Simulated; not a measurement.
Method: PBEsol, scalar-relativistic; no spin polarisation; PAW, 600 eV, Γ-centred 8×8×8 mesh, 0.05 eV Gaussian smearing. The datasets are the program's generated set soft_2.

The calculation on XSi, where X is one element, gave:

```
Space group                                           : Pm-3m (No. 221)
Conventional cell                                     : a = 4.037 Å, b = 4.037 Å, c = 4.037 Å, α = 90.00°, β = 90.00°, γ = 90.00°
Volume                                                : 32.90 Å³/atom
Band gap                                              : zero (metallic)
Density of states at the Fermi level                  : 0.82 states/(eV·atom)
Formation energy from the elements (0 K, uncorrected) : 0.09 eV/atom (unstable against the elements)
Bulk modulus (Birch–Murnaghan)                        : 31 GPa
Pressure derivative B0′                               : 4.0
```

Sites: X on 1a, Si on 1b.

**Question.** Which element is X?
A. Ra
B. Ac
C. Th
D. Fr

**Answer.** A. X is Ra, so the compound is RaSi.

The structure was built from a prototype; whether the compound forms in it isn't claimed.

Spin–orbit coupling, which matters for such heavy elements, is left out.

Cost: 5 of the runs behind this (PBEsol single point; inputs of 2 atoms) took 1.2 to 5.2 s of wall time each (median 1.3 s), on 4 threads of Arm Neoverse V2. Launch command: `dft run input.yaml --threads 4 --pin off --max-ram 4096MiB --backend cpu --events-out ev --progress --plain --runs-dir out`. The hosts were shared with other jobs. The program was a development build.
